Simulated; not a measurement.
**SiGe in Pmma**

Space group Pmma (No. 51); a = 3.925 Å, b = 3.922 Å, c = 11.082 Å, α = β = γ = 90.00°

| atom | site | symmetry | x | y | z |
|---|---|---|---|---|---|
| Si | 2e | mm2 | 0.2500 | 0.0000 | 0.3197 |
| Si | 2f | mm2 | 0.2500 | 0.5000 | 0.4397 |
| Ge | 2e | mm2 | 0.7500 | 0.0000 | 0.1951 |
| Ge | 2f | mm2 | 0.7500 | 0.5000 | 0.0648 |

Task: Do the factor-group analysis of the Γ-point phonons.

Result: Point group mmm, 8 atoms in the primitive cell, 24 modes. Γ = 4Ag + 4B2g + 4B3g + 4B1u + 4B2u + 4B3u. Acoustic: B1u + B2u + B3u. IR active: 3B1u + 3B2u + 3B3u. Raman active: 4Ag + 4B2g + 4B3g. Silent: none. (Labels as in phonopy's character tables, standard setting.)

The structure was relaxed: PBEsol, not spin-polarised, no dispersion term. These elements were put into this structure type; it need not be a real phase. By spglib and pymatgen, symprec 0.01 Å.
